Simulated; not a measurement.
HfTiO₄ (space group P2_12_12)

```
HfTiO4
1.0
    4.69933     0.00000     0.00000
    0.00000     5.06575     0.00000
    0.00000     0.00000     5.61943
Hf Ti O
2 2 8
Direct
  0.00000   0.00000   0.08097
  0.50000   0.50000   0.91903
  0.00000   0.50000   0.42773
  0.50000   0.00000   0.57227
  0.71941   0.16024   0.85255
  0.28059   0.83976   0.85255
  0.21941   0.33976   0.14745
  0.78059   0.66024   0.14745
  0.26484   0.32434   0.62491
  0.73516   0.67566   0.62491
  0.76484   0.17566   0.37509
  0.23516   0.82434   0.37509
```

E(V) scan at fixed shape, V₀ the volume above. The atoms relax within the cell's symmetry.

Level of theory: PBEsol (plane waves to 420 eV, PAW, scalar-relativistic). k mesh 6×5×5 (Γ-centred), Fermi-Dirac smearing 0.05 eV. The energy includes the smearing's −TS. Stress and pressure are positive under compression. HfTiO4 is run without spin polarisation. HfTiO4 was relaxed with its symmetry unable to fall. Spin-orbit coupling is left out, though Hf is heavy. This structure of HfTiO4 comes from the Materials Project and wasn't matched to a measured cell, so whether it has been observed is unchecked. ΔE is measured from the relaxed starting cell.

```csv
V (Å³/cell),ΔE (meV/atom),P (GPa)
112.37,228.4,43.2
117.72,124.2,31.6
123.07,?,19.9
128.42,12.5,9.2
133.77,0.0,0.0
139.13,?,-7.8
144.48,42.2,-14.3
149.83,89.6,-19.5
155.18,149.5,-23.3
```

**Question.** Some entries are withheld; supply them.

**Answer.** 
- 123.07, ΔE (meV/atom): 52.7
- 139.13, ΔE (meV/atom): 11.2

(Under strain, the slope of the energy per volume gives the stress and its curvature an elastic modulus.)
